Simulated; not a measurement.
SnS:
```yaml
crystal:
  lattice:
    - [8.43506, 0.00000, 0.00000]
    - [0.00000, 3.90711, 0.00000]
    - [0.00000, 0.00000, 6.25970]
  atoms:
    - { symbol: Sn, position: [0.48590, 0.25000, 0.73623] }
    - { symbol: Sn, position: [0.98590, 0.25000, 0.76377] }
    - { symbol: Sn, position: [0.51410, 0.75000, 0.26377] }
    - { symbol: Sn, position: [0.01410, 0.75000, 0.23623] }
    - { symbol: S, position: [0.67466, 0.25000, 0.08403] }
    - { symbol: S, position: [0.17466, 0.25000, 0.41597] }
    - { symbol: S, position: [0.32534, 0.75000, 0.91597] }
    - { symbol: S, position: [0.82534, 0.75000, 0.58403] }
```

Plane-wave PAW r²SCAN gives a gap of 1.05 eV without spin–orbit coupling, maximum on the Y–Γ line, 58 % of the way from Y, minimum off the standard path, at k = (0.000, 0.466, 0.414) in fractions of the reciprocal vectors.

Question: What happens when spin–orbit coupling is switched on?

Answer: The gap decreases by 0.01 eV, to 1.04 eV; maximum on the Y–Γ line, 58 % of the way from Y, minimum off the standard path, at k = (0.000, 0.469, 0.414) in fractions of the reciprocal vectors.

Question: Give the electron effective mass with spin–orbit coupling.

Answer: 0.34, 0.36, 0.80 mₑ (principal values).

Question: Give the hole effective mass with spin–orbit coupling.

Answer: 0.42, 0.42, 0.59 mₑ (principal values).

Space group Pnma. The r²SCAN relaxation kept the symmetry of its start. The volume moved by 53 % from the start of the relaxation.

Potentials: the later of the program's two PAW sets.
